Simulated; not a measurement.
A starting guess for WS₂:

```
CELL_PARAMETERS angstrom
     -2.42330     2.42330     6.09123
      2.42330    -2.42330     6.09123
      2.42330     2.42330    -6.09123
ATOMIC_POSITIONS crystal
  W  0.50000 0.50000 0.00000
  W  0.25000 0.75000 0.50000
  S  0.29190 0.29190 0.00000
  S  0.04190 0.54190 0.50000
  S  0.45810 0.95810 0.50000
  S  0.70810 0.70810 0.00000
```

What pressure and largest force component does the unnamed program at the PBE level (PAW) find here?

-11.0 GPa and 0.72 eV/Å.

Cell and atoms are relaxed under the start's symmetry. What changes?

The volume shrinks by 25.3 % and the energy changes by -140 meV/atom; space group I4_1/amd. Structure at the end of this first relaxation, on a coarse k-mesh:
```
CELL_PARAMETERS angstrom
     -2.38649     2.38649     4.69404
      2.38649    -2.38649     4.69404
      2.38649     2.38649    -4.69404
ATOMIC_POSITIONS crystal
  W  0.50000 0.50000 0.00000
  W  0.25000 0.75000 0.50000
  S  0.23919 0.23919 0.00000
  S  0.98919 0.48919 0.50000
  S  0.51081 0.01081 0.50000
  S  0.76081 0.76081 0.00000
```

A made-up cell: these elements were put on the sites of a structure type; neither database checked (COD, Materials Project) lists it. It is not the phase usual at ambient conditions (space group No. 194). The cell was relaxed with PBE under the symmetry of its start; its stability against distortions is not shown here. No spin polarisation was allowed. Spin–orbit coupling is left out wherever it is not named.

Potentials: the later of the program's two PAW sets.
